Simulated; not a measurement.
GaO2:
```
GaO2
1.0
    0.00000     3.71551     4.57339
    3.53236     0.00000     4.57339
    3.53236     3.71551     0.00000
Ga O
4 8
Direct
  0.04157   0.45843   0.04157
  0.45843   0.04157   0.45843
  0.20843   0.79157   0.20843
  0.79157   0.20843   0.79157
  0.38858   0.38858   0.11142
  0.11142   0.11142   0.38858
  0.86142   0.86142   0.13858
  0.13858   0.13858   0.86142
  0.12500   0.62500   0.62500
  0.62500   0.12500   0.62500
  0.62500   0.62500   0.62500
  0.62500   0.62500   0.12500
```
The run is spin-polarised; directions of the spins, atom by atom: 0 0 0 0 0 0 0 0 ↑ ↑ ↑ ↑.

Relaxed with r²SCAN. Special points in fractions of this cell's reciprocal vectors: Γ (0.000, 0.000, 0.000); Y (0.500, 0.000, 0.500); C0 (0.500, 0.173, 0.673); A0 (0.500, 0.827, 0.327); Z (0.500, 0.500, 0.000); B0 (0.862, 0.500, 0.362); D0 (0.138, 0.500, 0.638); T (0.000, 0.500, 0.500); G0 (0.210, 0.710, 0.500); H0 (0.790, 0.290, 0.500); L (0.500, 0.500, 0.500).

Task: List the band energies nearest the Fermi level at these points for plane-wave PAW r²SCAN.

Result: In eV from the Fermi level; about four levels below and three above (degenerate sets whole), none deeper than 8.9 eV; … stands for higher levels left out; points with the same levels are listed once.

| k | below | above |
|---|---|---|
| Γ ↑ | -1.01 -0.73 -0.59 -0.58 | 3.37 6.95 7.71 |
| Y ↑ | -1.63 -1.63 -1.04 -1.04 | 6.51 6.51 … |
| C0 ↑ | -1.27 -1.27 -0.99 -0.99 | 6.53 6.53 … |
| Z ↑ | -0.92 -0.92 -0.66 -0.66 | 6.06 6.06 … |
| B0 ↑ | -1.51 -1.51 -1.07 -1.07 | 6.91 6.91 … |
| T ↑ | -1.68 -1.68 -1.10 -1.10 | 7.11 7.11 … |
| G0 ↑ | -1.38 -1.38 -1.17 -1.17 | 6.82 6.82 … |
| L ↑ | -1.27 -0.92 -0.88 -0.81 | 5.96 6.20 7.20 |
| Γ ↓ | -0.74 -0.43 -0.05 -0.02 | 0.07 0.85 1.83 |
| Y ↓ | -1.11 -1.11 -0.39 -0.39 | 0.51 0.51 1.07 1.07 |
| C0 ↓ | -0.92 -0.92 -0.38 -0.38 | 0.71 0.71 1.17 1.17 |
| Z ↓ | -0.79 -0.79 -0.24 -0.24 | 0.61 0.61 1.83 1.83 |
| B0 ↓ | -1.13 -1.13 -0.60 -0.60 | 0.52 0.52 1.25 1.25 |
| T ↓ | -1.25 -1.25 -0.34 -0.34 | 0.24 0.24 1.18 1.18 |
| G0 ↓ | -1.04 -1.04 -0.40 -0.40 | 0.59 0.59 1.00 1.00 |
| L ↓ | -0.99 -0.60 -0.55 -0.35 | 0.50 0.78 0.99 |

Space group Fddd. The first step of the workflow began from a Materials Project structure, measured or hypothetical; the Crystallography Open Database copy checked does not list it. Whether it is the stable phase at ambient conditions was not checked. The cell was relaxed with r²SCAN under the symmetry of its start; its stability against distortions is not shown here. Magnetic state: ferromagnetic, chosen from 2 collinear starts compared on coarse meshes (ties went to the first, and starts can fall back to one state), not a proven ground state. Other orbital occupations within this spin state were not tried. No Hubbard U is applied. The Fermi level is unsure by some 0.05 eV on such meshes. Spin–orbit coupling is left out wherever it is not named.

Potentials: the later of the program's two PAW sets.
